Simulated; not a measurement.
Input file for the program:

Input:
```yaml
crystal:
  lattice:
    - [3.2556429888, 0.0, 0.0]
    - [0.0, 3.9193602589, 0.0]
    - [0.0, 0.0, 7.8986716139]
  atoms:
    - { symbol: Ti, position: [0.5, 0.0, 0.0978810674] }
    - { symbol: Ti, position: [0.0, 0.5, 0.9021189326] }
    - { symbol: N, position: [0.0, 0.0, 0.9532661137] }
    - { symbol: N, position: [0.5, 0.5, 0.0467338863] }
    - { symbol: Cl, position: [0.5, 0.5, 0.6704546706] }
    - { symbol: Cl, position: [0.0, 0.0, 0.3295453294] }
kpoints:
  mp_grid: { grid: [9, 7, 4] }
hamiltonian:
  xc: r2scan
  dispersion: d4
  pseudopotentials: { kind: paw }
scf:
  occupations: { method: gaussian, width: 0.01 }
relax:
  f_tol: 0.01
  max_steps: 60
  cell: { stress_tol: 0.015 }
output: { eigenvalues: true }
```

Output (shortened):

```
Pseudopotential: Ti, paw, valence charge 12
Pseudopotential: N, paw, valence charge 5
Pseudopotential: Cl, paw, valence charge 7
Functional definition: r2SCAN
Crystal: 6 atoms, lattice volume = 100.787 Å³
Basis set: ecut = 500 eV, 2529 PW (Γ), exchange–correlation on 96×120×240 points (64 copies of the dense FFT grid, shifted against one another)
Bands: 30, of which v1, the nominal top of the filled ones, is band 24 counted from 1 (23 counted from 0)
Symmetry: 8 space group operations
Space group: Pmmn (ITA 59), of the structure as read, at distance tolerance 4.7e-5 Å
k-points: 60 of 252
SCF iter   1: F=—  HF=-7956.811733 eV  |F-HF|=—  |Δ(HF+E_count)|=         —  Δρ=1.97e-2  dr2=4.85e-1  dr2_τ=3.39e-1  ethr=1.77e-3  ⟨swp⟩=6.3  Hψ=8020  notcnv=0
preconditioner: auto → Resta (q_TF=auto, 2.411 Å⁻¹)
SCF iter   2: F=—  HF=-7956.866819 eV  |F-HF|=—  |Δ(HF+E_count)|=   5.51e-2  Δρ=9.95e-3  dr2=7.49e-2  dr2_τ=2.89e-2  ethr=1.01e-3  ⟨swp⟩=2.4  Hψ=3400  notcnv=0  defer=84
SCF iter   3: F=—  HF=-7956.858143 eV  |F-HF|=—  |Δ(HF+E_count)|=   8.68e-3  Δρ=3.41e-3  dr2=7.31e-3  dr2_τ=5.37e-4  ethr=1.56e-4  ⟨swp⟩=2.2  Hψ=2821  notcnv=0  defer=84
SCF iter   4: F=—  HF=-7956.859117 eV  |F-HF|=—  |Δ(HF+E_count)|=   9.74e-4  Δρ=1.01e-3  dr2=1.04e-3  dr2_τ=1.64e-4  ethr=1.52e-5  ⟨swp⟩=2.1  Hψ=2718  notcnv=0  defer=84
SCF iter   5: F=—  HF=-7956.859064 eV  |F-HF|=—  |Δ(HF+E_count)|=   5.36e-5  Δρ=1.67e-4  dr2=5.15e-5  dr2_τ=2.25e-6  ethr=2.16e-6  ⟨swp⟩=2.0  Hψ=2787  notcnv=0  defer=84
SCF iter   6: F=—  HF=-7956.859071 eV  |F-HF|=—  |Δ(HF+E_count)|=   7.05e-6  Δρ=6.68e-5  dr2=9.67e-6  dr2_τ=5.52e-7  ethr=1.07e-7  ⟨swp⟩=2.0  Hψ=2468  notcnv=0  defer=84
SCF iter   7: F=—  HF=-7956.859072 eV  |F-HF|=—  |Δ(HF+E_count)|=   1.11e-6  Δρ=1.62e-5  dr2=3.36e-7  dr2_τ=2.24e-8  ethr=2.01e-8  ⟨swp⟩=2.0  Hψ=2328  notcnv=0  defer=84
SCF iter   8: F=-7956.859072 eV  HF=-7956.859072 eV  |F-HF|=2.43e-8  |Δ(HF+E_count)|=   2.10e-7  Δρ=6.16e-6  dr2=5.02e-8  dr2_τ=2.25e-9  ethr=2.08e-10  ⟨swp⟩=10.8  Hψ=7636  notcnv=0
SCF 1 converged in 8 iterations: F = -7956.859072 eV  dr2 = 5.02e-8
relax step   1: F+E_penalty+E_count = -7956.85907204 eV  Δ(F+E_penalty+E_count) = +0.000e0 eV  max|allowed force component| = 2.255e-3 eV/Å  Δτ_max = 0.0000 Å  P = -0.012 GPa  Ω = 100.787 Å³  (8 SCF iters, dr2 threshold 1.00e-7 eV, accepted)
Crystal: 6 atoms, lattice volume = 100.775 Å³
iter 1 solved again at ethr=3.98e-9 eV; its pass at ethr=3.10e-3 eV (dr2=1.91e-6 eV) is discarded
SCF iter   1: F=—  HF=-7956.859076 eV  |F-HF|=—  |Δ(HF+E_count)|=         —  Δρ=2.01e-5  dr2=1.83e-6  dr2_τ=1.13e-6  ethr=3.98e-9  ⟨swp⟩=2.3  Hψ=9890  notcnv=0
preconditioner: auto → Resta (q_TF=auto, 2.411 Å⁻¹)
SCF iter   2: F=—  HF=-7956.859076 eV  |F-HF|=—  |Δ(HF+E_count)|=   4.05e-7  Δρ=7.32e-6  dr2=2.96e-7  dr2_τ=1.26e-8  ethr=3.81e-9  ⟨swp⟩=2.0  Hψ=2309  notcnv=0
SCF iter   3: F=—  HF=-7956.859076 eV  |F-HF|=—  |Δ(HF+E_count)|=   4.37e-8  Δρ=4.20e-6  dr2=4.45e-8  dr2_τ=1.75e-9  ethr=6.17e-10  ⟨swp⟩=2.0  Hψ=2304  notcnv=0
SCF iter   4: F=—  HF=-7956.859076 eV  |F-HF|=—  |Δ(HF+E_count)|=   2.39e-9  Δρ=4.88e-6  dr2=2.91e-8  dr2_τ=3.12e-9  ethr=9.27e-11  ⟨swp⟩=2.0  Hψ=2644  notcnv=0
SCF iter   5: F=-7956.859076 eV  HF=-7956.859076 eV  |F-HF|=3.12e-10  |Δ(HF+E_count)|=   4.47e-9  Δρ=9.64e-7  dr2=8.03e-10  dr2_τ=6.58e-11  ethr=2.35e-12  ⟨swp⟩=3.4  Hψ=7544  notcnv=0
SCF 2 converged in 5 iterations: F = -7956.859076 eV  dr2 = 8.03e-10
relax step   2: F+E_penalty+E_count = -7956.85907626 eV  Δ(F+E_penalty+E_count) = -4.221e-6 eV  max|allowed force component| = 5.556e-4 eV/Å  Δτ_max = 0.0002 Å  P = -0.004 GPa  Ω = 100.775 Å³  energy of the carried Pulay correction = +3.554e-6 eV  (5 SCF …
Crystal: 6 atoms, lattice volume = 100.775 Å³
iter 1 solved again at ethr=4.66e-8 eV; its pass at ethr=3.10e-3 eV (dr2=2.24e-5 eV) is discarded
SCF iter   1: F=—  HF=-7956.859072 eV  |F-HF|=—  |Δ(HF+E_count)|=         —  Δρ=1.07e-6  dr2=7.98e-10  dr2_τ=2.32e-10  ethr=4.66e-8  ⟨swp⟩=4.0  Hψ=13263  notcnv=0
preconditioner: auto → Resta (q_TF=auto, 2.411 Å⁻¹)
SCF iter   2: F=—  HF=-7956.859070 eV  |F-HF|=—  |Δ(HF+E_count)|=   1.92e-6  Δρ=7.14e-7  dr2=3.61e-10  dr2_τ=5.35e-11  ethr=1.66e-12  ⟨swp⟩=3.7  Hψ=4781  notcnv=0
SCF iter   3: F=—  HF=-7956.859070 eV  |F-HF|=—  |Δ(HF+E_count)|=  1.67e-10  Δρ=3.55e-7  dr2=1.39e-10  dr2_τ=8.16e-12  ethr=1.00e-12  ⟨swp⟩=2.0  Hψ=2660  notcnv=0
SCF iter   4: F=—  HF=-7956.859070 eV  |F-HF|=—  |Δ(HF+E_count)|=  1.10e-10  Δρ=3.10e-7  dr2=1.17e-10  dr2_τ=1.29e-11  ethr=1.00e-12  ⟨swp⟩=2.1  Hψ=2381  notcnv=0
SCF iter   5: F=—  HF=-7956.859070 eV  |F-HF|=—  |Δ(HF+E_count)|=  8.19e-12  Δρ=9.49e-8  dr2=1.27e-11  dr2_τ=9.68e-13  ethr=1.00e-12  ⟨swp⟩=2.0  Hψ=2191  notcnv=0
SCF iter   6: F=-7956.859070 eV  HF=-7956.859070 eV  |F-HF|=3.64e-12  |Δ(HF+E_count)|=  4.55e-12  Δρ=2.19e-8  dr2=9.78e-13  dr2_τ=5.86e-14  ethr=1.00e-12  ⟨swp⟩=5.0  Hψ=6732  notcnv=0
SCF 3 converged in 6 iterations: F = -7956.859070 eV  dr2 = 9.78e-13
relax step   3: F+E_penalty+E_count = -7956.85906996 eV  Δ(F+E_penalty+E_count) = +6.301e-6 eV  max|allowed force component| = 5.418e-4 eV/Å  Δτ_max = 0.0000 Å  P = -0.004 GPa  Ω = 100.775 Å³  stress off target by 7.76e-3 GPa  SCF on the basis re-selected at …
basis re-selected at this cell: Δ(F+E_penalty+E_count) = +6.301e-6 eV, ΔP = +0.000 GPa vs the last step
the relaxation is at rest under the 8 symmetry operations that the run kept from its start: a minimum is not shown …
SCF converged after 6 iterations
Free energy (F): -7956.859070 eV
Harris-Foulkes:  -7956.859070 eV  (|F-HF|=3.64e-12)
Internal energy: -7956.859070 eV  (E = F + TS)
E sigma→0 (E₀):  -7956.859070 eV
Fermi energy:    6.695851 eV
--- Per-component energies (eV) ---
  E_band       = -553.446958
  E_kinetic    = 1131.134207
  E_local      = -5086.461151  (includes V_loc(G=0)·N_el)
  E_nonlocal   = 153.860896
  E_hartree    = 2148.826959
  E_xc         = -516.671573
  E_vxc        = -708.718823  (∫ρ·V_xc dr)
  E_paw        = -3700.002379  (= ΣΔE_a)
  E_vpaw       = -383.223521  (= ΣTr[D̂ρ^β])
  E_aug_tail   = 0.000332  (compensation charges beyond the density's cutoff)
  E_vtau       = 42.307240  (kinetic-family band-sum trace: ∫τ·v_τ [+ j·A + Jᵃ·Aᵃ] dr)
  E_ewald      = -2086.187937
  E_disp       = -0.519566  (pairwise vdW)
  E_core_change = -0.838857  (= ΣΔE_core)
  E_smearing   =  0.000000  (= −TS)
  E_closure    =  0.000000  (closes the sum)
  Σ components = -7956.859070   (vs F -7956.859070, Δ=0.00e0)
  [band-id]    e_kinetic+e_local+e_nonlocal+2·e_hartree+e_vxc+e_vpaw+e_augmentation_tail+e_vtau = -553.446902   (vs E_band -553.446958, Δ=5.56e-5)
--- Forces (eV/Å), atoms counted from 1 ---
  atom   1  Ti     0.00000000     0.00000000    -0.00054183
  atom   2  Ti     0.00000000     0.00000000     0.00054183
  atom   3  N      0.00000000     0.00000000     0.00023758
  atom   4  N      0.00000000     0.00000000    -0.00023758
  atom   5  Cl     0.00000000     0.00000000    -0.00008124
  atom   6  Cl     0.00000000     0.00000000     0.00008124
  max |Σ_I F_I| component: 0.0 eV/Å
--- Stress (GPa, compression-positive) ---
       -0.001511       0.000000       0.000000
        0.000000      -0.007763       0.000000
        0.000000       0.000000      -0.001643
  P = ⅓ Tr σ = -0.0036 GPa (-0.036 kbar)
--- Band table (eV; the first three rows and the last of 60) ---
  k-point 0: bands = ["-53.4130", "-53.3389", "-28.7083", "-28.6785", "-28.5593", "-28.5468", "-28.4248", "-28.4041", "-9.9078", "-9.2022", "-8.7888", "-7.9228", "1.1605", "1.6198", "1.8333", "2.0078", "3.1960", "3.4439", "3.6508", "3.9240", "4.2750", …
  k-point 1: bands = ["-53.4130", "-53.3389", "-28.7084", "-28.6785", "-28.5593", "-28.5468", "-28.4248", "-28.4042", "-9.8669", "-9.3182", "-8.7086", "-7.9252", "0.9958", "1.6199", "2.0110", "2.0879", "3.1673", "3.4954", "3.6205", "3.9602", "4.2077", …
  k-point 2: bands = ["-53.4130", "-53.3389", "-28.7083", "-28.6785", "-28.5593", "-28.5468", "-28.4248", "-28.4042", "-9.8117", "-9.4283", "-8.6484", "-7.9277", "0.8833", "1.6200", "2.0143", "2.2998", "3.1406", "3.5955", "3.6393", "3.9164", "3.9910", …
  k-point 59: bands = ["-53.3639", "-53.3610", "-28.7981", "-28.7977", "-28.5985", "-28.5897", "-28.4408", "-28.4397", "-8.7901", "-8.7796", "-7.7754", "-7.7075", "0.5631", "0.6410", "1.8212", "1.8401", "2.6367", "2.6813", "2.7585", "3.1062", "3.6989", …
--- Relaxed structure (2 steps of the walk, 2 accepted, 1 SCFs on fresh bases) ---
  F+E_penalty+E_count = -7956.85906996 eV   max|allowed force component| = 5.418e-4 eV/Å   (the final SCF, on the basis selected at the relaxed cell)
  cell:  # Å, volume = 100.7751 Å³
    - [3.255665399207552, 0.0, 0.0]
    - [0.0, 3.919209890887766, 0.0]
    - [0.0, 0.0, 7.897958438842653]
  atoms:
    - { symbol: Ti, position: [0.49999999999999994, 0.0, 0.09788252372494793] }
    - { symbol: Ti, position: [-1.282927060844254e-49, 0.5, 0.9021174762750521] }
    - { symbol: N, position: [-8.552847072295026e-50, 0.0, 0.9532665170781071] }
    - { symbol: N, position: [0.49999999999999994, 0.5, 0.04673348292189306] }
    - { symbol: Cl, position: [0.49999999999999994, 0.5, 0.6704325815423277] }
    - { symbol: Cl, position: [0.0, 0.0, 0.32956741845767223] }
```

Cost: roughly 70 core-seconds on shared cores.

The first step of the workflow began from a Materials Project structure, measured or hypothetical; the Crystallography Open Database files this formula in space group No. 59, but the cells were not matched. Its standing as an ambient phase is unchecked. The r²SCAN+D4 relaxation kept the symmetry of its start; its stability against distortions is not shown here. The run is not spin-polarised.

Potentials: the later of the program's two PAW sets.

The program is a plane-wave DFT code.
